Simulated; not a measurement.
## ZrSe2 (CdI2 type): scan of one atom of the cell

ZrSe$_{2}$ (CdI2 type)

```
ZrSe2
1.0
    3.78852     0.00000     0.00000
   -1.89426     3.28095     0.00000
    0.00000     0.00000     6.18210
Zr Se
1 2
Direct
  0.00000   0.00000   0.00000
  0.33333   0.66667   0.25371
  0.66667   0.33333   0.74629
```

In each cell atom 1 (Zr, nearest neighbour Se at 2.692 Å; its periodic images, 3.8 Å or more away, move with it) moves by s·(0.577, 0.577, 0.577) (along Cartesian [111]), the rest being held.

Level of theory: r2SCAN+rVV10 (plane waves to 500 eV, PAW, scalar-relativistic). k mesh 8×8×5 (Γ-centred), Fermi-Dirac smearing 0.05 eV. Energies are smeared free energies. Stress and pressure are positive under compression. F∥ is the force on the atom along that direction. F⊥ is the part of the force across the line. ZrSe2 is run without spin polarisation. ZrSe2 was relaxed with its symmetry unable to fall. The zero of ΔE is the undisplaced structure.

| s (Å) | ΔE (meV/cell) | F∥ (eV/Å) | |F⊥| (eV/Å) | P (GPa) |
|---|---|---|---|---|
| -0.540 | 1282 | 5.668 | 3.214 | 7.5 |
| -0.432 | 757 | 4.085 | 2.341 | 4.7 |
| -0.324 | 392 | 2.722 | 1.663 | 2.6 |
| -0.216 | 161 | 1.600 | 1.085 | 1.1 |
| -0.108 | 38 | 0.715 | 0.543 | 0.3 |
| 0.000 | 0 | 0.000 | 0.000 | 0.0 |
| 0.108 | 38 | -0.715 | 0.543 | 0.3 |
| 0.216 | 161 | -1.600 | 1.085 | 1.1 |
| 0.324 | 392 | -2.722 | 1.663 | 2.6 |
| 0.432 | 757 | -4.085 | 2.341 | 4.7 |
| 0.540 | 1282 | -5.668 | 3.214 | 7.5 |

Read from the data:

```
Property                                                                                                                                              Result
--------------------------------------------------------  --------------------------------------------------------------------------------------------------
Energy at s = 0.540 Å                                                                                                                          1282 meV/cell
Force along the line at s = -0.540 Å                                                                                                               5.67 eV/Å
Symmetry of the curve                                                                                                          even: the same for both signs
Shape of the curve                                                                            a single well with its minimum at or next to zero displacement
Force constant k = d²E/ds² at s = 0 (finite differences)                                                                                          6.36 eV/Å²
Harmonic estimate at the end of the scan                  ½ks² = 927 meV/cell against the computed 1282 meV/cell, so the well is stiffer than harmonic there
```

(A displaced cell: forces are minus the slopes of the energy, force constants its curvatures, and phonons follow from these.)
